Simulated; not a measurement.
An input (plane waves, PAW) for AcS in the CsCl-type structure that has something wrong with it:

```yaml
crystal:
  lattice:
    - [3.712624336, 0.0, 0.0]
    - [0.0, 3.712624336, 0.0]
    - [0.0, 0.0, 3.712624336]
  atoms:
    - { symbol: Ac, position: [0.0, 0.0, 0.0] }
    - { symbol: S, position: [0.5, 0.5, 0.5] }
basis:
  ecutwfc: 600
  ecutrho_ratio: 5
kpoints:
  mp_grid: { grid: [10, 10, 10], kspacing: 0.3 }
hamiltonian:
  xc: pbe
scf:
  occupations: { method: gaussian, width: 0.05 }
  max_iter: 75
output:
  forces: true
  stress: true
```

Launched as:
```sh
dft run input.yaml --threads 2 --pin off --max-ram 3072MiB --backend cpu --events-out ev --progress --plain --runs-dir out
```

Question: What is wrong with it?

Answer: Both a mesh and a spacing. Against the sound input: kpoints.mp_grid.kspacing: 0.3 (the cap on iterations is only a precaution).

What the program printed:

```
Error: invalid value for `kpoints.mp_grid.kspacing`: mutually exclusive with `grid` — set one or the other
```

The input was refused before any iteration.  The run before the change (PBE, 600 eV, 10×10×10 mesh) gave:

| run | P (GPa) | gap on the mesh (eV) | cell moment (μB) | largest force component (eV/Å) |
| --- | --- | --- | --- | --- |
| sound | 0.0 | metal | – | 0.000 |

The structure was built from a prototype; whether the compound forms in it isn't claimed.

Of that run: The cell is a metal with an odd number of electrons, and spin polarisation wasn't tried.
